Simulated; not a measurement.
Input file for the program:

Input:
```yaml
crystal:
  lattice:
    - [4.8066683382, 0.0, 0.0]
    - [0.0, 3.6712202674, 0.0]
    - [0.0, 0.0, 6.9701153472]
  atoms:
    - { symbol: Co, position: [0.8266929653, 0.75, 0.5650197379] }
    - { symbol: Co, position: [0.1733070347, 0.25, 0.4349802621] }
    - { symbol: Co, position: [0.6733070347, 0.25, 0.0650197379] }
    - { symbol: Co, position: [0.3266929653, 0.75, 0.9349802621] }
    - { symbol: Co, position: [0.5379281986, 0.25, 0.7189362125] }
    - { symbol: Co, position: [0.4620718014, 0.75, 0.2810637875] }
    - { symbol: Co, position: [0.9620718014, 0.75, 0.2189362125] }
    - { symbol: Co, position: [0.0379281986, 0.25, 0.7810637875] }
    - { symbol: Si, position: [0.1996003284, 0.25, 0.1050283605] }
    - { symbol: Si, position: [0.8003996716, 0.75, 0.8949716395] }
    - { symbol: Si, position: [0.3003996716, 0.75, 0.6050283605] }
    - { symbol: Si, position: [0.6996003284, 0.25, 0.3949716395] }
kpoints:
  mp_grid: { grid: [9, 11, 6] }
  band_path:
    path:
      - [[0.0, 0.0, 0.0], [0.5, 0.0, 0.0], [0.5, 0.5, 0.0], [0.0, 0.5, 0.0], [0.0, 0.0, 0.0], [0.0, 0.0, 0.5], [0.5, 0.0, 0.5], [0.5, 0.5, 0.5], [0.0, 0.5, 0.5], [0.0, 0.0, 0.5]]  # Γ-X-S-Y-Γ-Z-U-R-T-Z
      - [[0.5, 0.0, 0.0], [0.5, 0.0, 0.5]]  # X-U
      - [[0.0, 0.5, 0.0], [0.0, 0.5, 0.5]]  # Y-T
      - [[0.5, 0.5, 0.0], [0.5, 0.5, 0.5]]  # S-R
    npoints: 9
basis: { xc_grid: 2 }
hamiltonian:
  xc: pbesol
  pseudopotentials: { kind: paw }
magnetization: { spin_polarized: true }
scf:
  n_extra_bands: 26
  convergence: { dr2_threshold: 0.0000000001 }
  occupations: { method: gaussian, width: 0.05 }
checkpoint: { write: metal.run }
output:
  forces: true
  stress: true
  eigenvalues: true
  cutoff_correction: 700 eV
  dos:
    e_range: [-15.0, 12.0]
    de: 0.05
    nscf_kmesh: { grid: [13, 17, 9] }
    projected: { site_lists: { cell: [Co, Si] } }
```

Output (shortened):

```
Pseudopotential: Co, paw, valence charge 17
Pseudopotential: Si, paw, valence charge 4
Functional definition: PBEsol
Crystal: 12 atoms, lattice volume = 122.997 Å³
Basis set: ecut = 420 eV, 2403 PW (Γ), exchange–correlation on 72×50×96 points (8 copies of the dense FFT grid, shifted against one another)
Bands: 102, of which v1, the nominal top of the filled ones, is band 76 counted from 1 (75 counted from 0)
Symmetry: 8 space group operations
Space group: Pnma (ITA 62), of the structure as read, at distance tolerance 5.0e-5 Å
k-points: 120 of 594
SCF iter   1: F=—  HF=-43217.415554 eV  |F-HF|=—  |Δ(HF+E_count)|=         —  Δρ=7.84e-2 (↑7.84e-2 ↓5.39e-2)  dr2=1.09e1  dr2_m=2.52e-1  M=0.721 μB ∫|m|=0.918 μB  β_m=0.30  ethr=3.10e-3  ⟨swp⟩=6.0  Hψ=92966  notcnv=0  defer=122
Mixer restart at iter 1: flushing history
preconditioner: auto → Kerker (q_TF=auto, 2.826 Å⁻¹)
spin=Collinear: Kerker preconditioning applied to the charge; magnetization (m = ρ↑ − ρ↓) channel mixes plain (no charge-response kernel on spin).
SCF iter   2: F=—  HF=-43220.161695 eV  |F-HF|=—  |Δ(HF+E_count)|=    2.75e0  Δρ=1.92e-2 (↑1.86e-2 ↓1.92e-2)  dr2=9.87e-1  dr2_m=3.84e-2  M=0.984 μB ∫|m|=1.214 μB  β_m=0.32  ethr=3.10e-3  ⟨swp⟩=2.0  Hψ=37247  notcnv=0  defer=4361
SCF iter   3: F=—  HF=-43227.414680 eV  |F-HF|=—  |Δ(HF+E_count)|=    7.25e0  Δρ=1.55e-2 (↑1.38e-2 ↓1.55e-2)  dr2=9.48e-1  dr2_m=4.42e-3  M=1.175 μB ∫|m|=1.428 μB  β_m=0.64  ethr=6.49e-4  ⟨swp⟩=2.0  Hψ=26159  notcnv=0  defer=4361
SCF iter   4: F=—  HF=-43235.907697 eV  |F-HF|=—  |Δ(HF+E_count)|=    8.49e0  Δρ=2.19e-2 (↑2.19e-2 ↓1.07e-2)  dr2=1.19e0  dr2_m=4.57e-2  M=1.605 μB ∫|m|=1.942 μB  β_m=0.74  ethr=6.24e-4  ⟨swp⟩=2.2  Hψ=36913  notcnv=0  defer=4361
SCF iter   5: F=—  HF=-43236.359509 eV  |F-HF|=—  |Δ(HF+E_count)|=   4.52e-1  Δρ=1.01e-2 (↑1.01e-2 ↓8.28e-3)  dr2=2.10e-1  dr2_m=1.38e-3  M=1.712 μB ∫|m|=2.133 μB  β_m=0.73  ethr=6.24e-4  ⟨swp⟩=2.3  Hψ=39480  notcnv=0  defer=4396
SCF iter   6: F=—  HF=-43236.349339 eV  |F-HF|=—  |Δ(HF+E_count)|=   1.02e-2  Δρ=7.39e-3 (↑7.39e-3 ↓5.22e-3)  dr2=9.81e-2  dr2_m=1.68e-3  M=1.710 μB ∫|m|=2.138 μB  β_m=0.71  ethr=1.38e-4  ⟨swp⟩=2.0  Hψ=33640  notcnv=0  defer=4396
SCF iter   7: F=—  HF=-43236.354451 eV  |F-HF|=—  |Δ(HF+E_count)|=   5.11e-3  Δρ=2.06e-3 (↑1.91e-3 ↓2.06e-3)  dr2=1.05e-2  dr2_m=1.05e-5  M=1.712 μB ∫|m|=2.135 μB  β_m=0.85  ethr=6.46e-5  ⟨swp⟩=2.0  Hψ=32470  notcnv=0  defer=4396
SCF iter   8: F=—  HF=-43236.357967 eV  |F-HF|=—  |Δ(HF+E_count)|=   3.52e-3  Δρ=4.47e-4 (↑1.56e-4 ↓4.47e-4)  dr2=2.86e-4  dr2_m=5.52e-5  M=1.717 μB ∫|m|=2.140 μB  β_m=0.92  ethr=6.90e-6  ⟨swp⟩=2.0  Hψ=33943  notcnv=0  defer=4396
SCF iter  17: F=-43236.358141 eV  HF=-43236.358141 eV  |F-HF|=2.91e-11  |Δ(HF+E_count)|=  7.28e-12  Δρ=9.07e-8 (↑8.88e-8 ↓9.07e-8)  dr2=2.81e-11  dr2_m=7.14e-14  M=1.725 μB ∫|m|=2.152 μB  ethr=1.00e-12  ⟨swp⟩=8.0  Hψ=110506  notcnv=0
SCF 1 converged in 17 iterations: F = -43236.358141 eV  dr2 = 2.81e-11
NSCF: frozen V_eff on 112 k-points
NSCF: frozen V_eff on 315 k-points
SCF converged after 17 iterations
Magnetization: 1.7251 μB (76.8626 up, 75.1374 down)
Absolute magnetization: 2.1531 μB (∫|ρ↑−ρ↓|, with the PAW one-centre terms)
Spin contamination: 0.0257 ħ² per cell (⟨S²⟩ above its minimum at these occupations)
Per-site moments (μB) at R_I (Å): [(0.1783099061988372, 0.9358826754529054), (0.17830990619883688, 0.9358826754529053), (0.17830990619883716, 0.9358826754529054), (0.17830990619883733, 0.9358826754529056), (0.302379052327457, 0.9499463066421253), …
Free energy (F): -43236.358141 eV
Harris-Foulkes:  -43236.358141 eV  (|F-HF|=2.91e-11)
Internal energy: -43236.346874 eV  (E = F + TS)
E sigma→0 (E₀):  -43236.352508 eV
Entropy (-TS):   -0.011267 eV (-0.939 meV/atom)
Estimated correction to a cutoff of 700 eV: -0.026159 eV
Fermi energy:    18.201365 eV
--- Per-component energies (eV) ---
  E_band       = -1801.407453
  E_kinetic    = 3847.866961
  E_local      = -25743.749612  (includes V_loc(G=0)·N_el)
  E_nonlocal   = 3757.752383
  E_hartree    = 11059.282939
  E_xc         = -1501.116951
  E_vxc        = -1850.565078  (∫ρ·V_xc dr)
  E_paw        = -13868.914320  (= ΣΔE_a)
  E_vpaw       = -3931.277985  (= ΣTr[D̂ρ^β])
  E_aug_tail   = 0.000576  (compensation charges beyond the density's cutoff)
  E_ewald      = -20789.102448
  E_core_change = 1.633597  (= ΣΔE_core)
  E_smearing   = -0.011267  (= −TS)
  E_closure    =  0.000000  (closes the sum)
  Σ components = -43236.358141   (vs F -43236.358141, Δ=0.00e0)
  [band-id]    e_kinetic+e_local+e_nonlocal+2·e_hartree+e_vxc+e_vpaw+e_augmentation_tail = -1801.406876   (vs E_band -1801.407453, Δ=5.78e-4)
--- Forces (eV/Å), atoms counted from 1 ---
  atom   1  Co    -0.00041062     0.00000000     0.00041658
  atom   2  Co     0.00041062     0.00000000    -0.00041658
  atom   3  Co     0.00041062     0.00000000     0.00041658
  atom   4  Co    -0.00041062     0.00000000    -0.00041658
  atom   5  Co    -0.00026567     0.00000000    -0.00051377
  atom   6  Co     0.00026567     0.00000000     0.00051377
  atom   7  Co     0.00026567     0.00000000    -0.00051377
  atom   8  Co    -0.00026567     0.00000000     0.00051377
  atom   9  Si    -0.00095424     0.00000000    -0.00137160
  atom  10  Si     0.00095424     0.00000000     0.00137160
  atom  11  Si     0.00095424     0.00000000    -0.00137160
  atom  12  Si    -0.00095424     0.00000000     0.00137160
  max |Σ_I F_I| component: 1.73e-17 eV/Å
--- Stress (GPa, compression-positive) ---
        0.004145       0.000000       0.000000
        0.000000       0.004048       0.000000
        0.000000       0.000000       0.002293
  P = ⅓ Tr σ = 0.0035 GPa (0.035 kbar)
--- Band table (eV; the first three rows and the last of 240) ---
  k-point 0 ↑: bands = ["-76.4762", "-76.4729", "-76.4485", "-76.4484", "-76.3628", "-76.3594", "-76.3538", "-76.3536", "-40.1164", "-40.1047", "-39.9304", "-39.9120", "-39.9113", "-39.9111", "-39.9102", "-39.8829", "-39.8678", "-39.8656", "-39.8654", …
  k-point 1 ↑: bands = ["-76.4760", "-76.4731", "-76.4485", "-76.4484", "-76.3625", "-76.3596", "-76.3537", "-76.3536", "-40.1157", "-40.1055", "-39.9293", "-39.9138", "-39.9120", "-39.9119", "-39.9065", "-39.8816", "-39.8759", "-39.8656", "-39.8654", …
  k-point 2 ↑: bands = ["-76.4754", "-76.4737", "-76.4484", "-76.4484", "-76.3619", "-76.3602", "-76.3537", "-76.3536", "-40.1136", "-40.1078", "-39.9261", "-39.9161", "-39.9141", "-39.9122", "-39.9010", "-39.8866", "-39.8767", "-39.8655", "-39.8654", …
  k-point 119 ↓: bands = ["-76.1412", "-76.1412", "-76.1398", "-76.1398", "-76.0976", "-76.0976", "-76.0936", "-76.0936", "-39.6926", "-39.6926", "-39.6759", "-39.6759", "-39.6396", "-39.6396", "-39.6368", "-39.6368", "-39.6236", "-39.6236", "-39.6023", …
```

Cost: roughly 9 core-minutes on shared cores.

The cell was relaxed with PBEsol under the symmetry of its start. The run started spin-polarised, from site moments not shown in the input. Final magnetic state: ferromagnetic, the only order run, not a proven ground state.

Potentials: the later of the program's two PAW sets.

The program is a plane-wave DFT code.
